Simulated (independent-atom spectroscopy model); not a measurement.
Simulated: specular X-ray reflectivity by Parratt recursion with Névot-Croce roughness and Henke factors; no beam divergence or background; θ is the grazing angle of incidence, not 2θ. Photon energy 8047.8 eV (λ = 1.5406 Å).

Problem. A film of Si₃N₄ lies on Si (density 2.33 g/cm³, roughness 0.37 nm). What thickness, density and surface roughness give this curve?

```
θ (°)  log₁₀ R
  0.1    -0.01
 0.15    -0.01
  0.2    -0.02
 0.25    -0.45
  0.3    -0.99
 0.35    -1.56
  0.4    -2.07
 0.45    -2.27
  0.5    -2.32
 0.55    -2.44
  0.6    -2.65
 0.65    -2.95
  0.7    -3.23
 0.75    -3.34
  0.8    -3.32
 0.85    -3.34
  0.9    -3.46
 0.95    -3.68
    1    -3.94
 1.05    -4.10
  1.1    -4.08
 1.15    -4.05
  1.2    -4.09
 1.25    -4.23
  1.3    -4.46
 1.35    -4.70
  1.4    -4.76
 1.45    -4.69
  1.5    -4.66
 1.55    -4.73
  1.6    -4.90
 1.65    -5.16
  1.7    -5.36
 1.75    -5.34
  1.8    -5.24
 1.85    -5.23
  1.9    -5.33
 1.95    -5.55
    2    -5.83
 2.05    -5.97
```

Solution. The curve was made with thickness 13.1 nm, density 2.8 g/cm³ and roughness 0.48 nm. In a fit the fringe spacing fixes the thickness, the fringe contrast, and the critical angle where the film's is the higher one, the density, and the decay at high angle the roughness. Three successive clear minima on this grid, from 1.05° to 1.7°, give λ/(2Δsin θ) ≈ 14 nm without a refraction correction.
